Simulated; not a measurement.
RbI (rock salt, Fm-3m), plane-wave PAW PBE: ε∞ = 2.71, cell volume 104.97 Å³. Infrared-active transverse modes:

```tsv
ω_TO (cm⁻¹)	oscillator strength S_xx (e²/amu)
64.8	0.02699
```

Problem. Compute the static dielectric constant.

Solution. Each mode adds (4.921e7/V) S/ω²: 3.01. So ε0 = 5.72.

Problem. What LO frequency does the Lyddane–Sachs–Teller relation give?

Solution. ω_LO = ω_TO √(ε0/ε∞) = 94 cm⁻¹.

The cell was relaxed with PBE under the symmetry of its start; phonons on a q-mesh show no instability. Scalar-relativistic: spin–orbit coupling is off unless named, which matters more the heavier the elements.

Potentials: the later of the program's two PAW sets.
